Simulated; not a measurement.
Given:

NbN:
```cif
data_N2Nb2
_chemical_formula_sum 'Nb2 N2'
_space_group_name_H-M_alt 'P 1'
_space_group_IT_number 1
_cell_length_a 2.95875
_cell_length_b 2.95875
_cell_length_c 5.50655
_cell_angle_alpha 90.000
_cell_angle_beta 90.000
_cell_angle_gamma 120.000
loop_
_space_group_symop_operation_xyz
  'x, y, z'
loop_
_atom_site_label
_atom_site_type_symbol
_atom_site_fract_x
_atom_site_fract_y
_atom_site_fract_z
_atom_site_occupancy
Nb1 Nb 0.66667 0.33333 0.75000 1
Nb2 Nb 0.33333 0.66667 0.25000 1
N1 N 0.00000 0.00000 0.50000 1
N2 N 0.00000 0.00000 0.00000 1
```

This is the PBEsol-relaxed structure.

Problem. All from PBEsol (plane waves, PAW), unless another level is named. Estimate the electronic character.

Solution. metallic (no gap).

Problem. And the density of states at the Fermi level?

Solution. 0.19 states/eV per atom (mean over ±0.08 eV).

Problem. Predict the formation energy from the elements (no fitted shifts).

Solution. -126 kJ/mol of atoms.

Problem. What about the gap with spin–orbit coupling?

Solution. none (metallic).

Space group P6_3/mmc (NiAs type). The workflow started from a Materials Project entry (that database holds measured and hypothetical structures alike); the Crystallography Open Database files this formula in space group No. 194, but the cells were not matched. It is not the phase usual at ambient conditions (space group No. 225). The PBEsol relaxation kept the symmetry of its start; its stability against distortions is not shown here. No spin polarisation was allowed. The references are the lowest solids computed at this level, not always the standard phases (solids in place of the gases). Scalar-relativistic: spin–orbit coupling is off unless named, which matters more the heavier the elements.

Potentials: the later of the program's two PAW sets.
